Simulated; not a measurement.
Zr2NO2:
```yaml
crystal:
  lattice:
    - [3.21799, 0.00000, 0.00000]
    - [-1.60899, 2.78686, 0.00000]
    - [0.00000, 0.00000, 36.00000]
  atoms:
    - { symbol: O, position: [0.33333, 0.66667, 0.43343] }
    - { symbol: Zr, position: [0.66667, 0.33333, 0.46054] }
    - { symbol: N, position: [0.00000, 0.00000, 0.49514] }
    - { symbol: Zr, position: [0.33333, 0.66667, 0.53817] }
    - { symbol: O, position: [0.00000, 0.00000, 0.56657] }
```
The run is spin-polarised; directions of the spins, atom by atom: 0 0 0 ↑ 0.
Free-standing layer in the xy plane with vacuum along z and no interaction between images.

Relaxed with r²SCAN+D4.

Problem. All from r²SCAN+D4 in a plane-wave PAW code, unless another level is named. Give the electronic character.

Solution. metallic.

Problem. Predict the work function.

Solution. 5.56 from the upper, 4.59 eV from the lower vacuum level.

Space group P3m1 (M2XT2 MXene (mixed sites)-type). The layer was typed in or built on a layer type; whether it exists free-standing was not checked. The r²SCAN+D4 relaxation kept the symmetry of its start; its stability against distortions is not shown here. Magnetic state: ferromagnetic, the only order run, not a proven ground state. Other orbital occupations within this spin state were not tried. No Hubbard U is applied.

Potentials: the later of the program's two PAW sets.
